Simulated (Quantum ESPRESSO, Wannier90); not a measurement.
Tight-binding from DFT: SiO$_{2}$ (Fd-3m)

```
begin unit_cell_cart
ang
    0.0000000000    3.6993650000    3.6993650000
    3.6993650000    0.0000000000    3.6993650000
    3.6993650000    3.6993650000    0.0000000000
end unit_cell_cart
begin atoms_frac
Si  -0.2500000000 -0.2500000000 -0.2500000000
Si   0.5000000000  0.5000000000  0.5000000000
O   -0.3750000000 -0.3750000000  0.1250000000
O   -0.3750000000  0.1250000000 -0.3750000000
O   -0.3750000000 -0.3750000000 -0.3750000000
O    0.1250000000 -0.3750000000 -0.3750000000
end atoms_frac
```

Cell from Materials Project (mp-8352), symmetrised, no further relaxation. COD (Crystallography Open Database) has the formula in 34 space groups, this one among them (matched by group alone). Method: PBEsol plane waves in Quantum ESPRESSO 7.5 (PseudoDojo norm-conserving files, 68 Ry, no spin polarisation, no spin-orbit coupling), Bloch states on a 6×6×6 mesh through Γ, Wannier90 4.0.1. Density: 8×8×8 mesh, cold smearing 0.01 Ry.

A tight-binding model is made by disentanglement and projection with no localisation steps (num_iter = 0), so the 24 orbitals stay atom-like: hydrogen-like Si: s;p; O: s;p, axes along x, y, z; frozen window up to 7.05 eV relative to the valence-band maximum. It follows pw.x to 3.4 meV rms for states up to 6.6 eV relative to the valence-band maximum. Matrix elements depend on this choice of orbitals and windows.

### Question
What are the on-site energies relative to the valence-band maximum, and how fast do the hoppings decay?

### Answer
```tsv
atom	orbitals	energy (eV)
Si1	s	7.78
Si1	pz px py	7.84
Si2	s	7.77
Si2	pz px py	7.83
O3	s	-15.24
O3	pz px py	-2.22
O4	s	-15.24
O4	pz px py	-2.22
O5	s	-15.24
O5	pz px py	-2.22
O6	s	-15.24
O6	pz px py	-2.22
```

```
distance of the centres (Å)  largest modulus (eV)
---------------------------  --------------------
1–2                                           2.9
2–3                                          0.49
3–4                                          0.79
4–5                                          0.11
5–6                                         0.079
6–7                                         0.041
7–8                                         0.019
8–9                                         0.012
9–10                                       0.0094
10–11                                      0.0029
11–12                                      0.0030
```
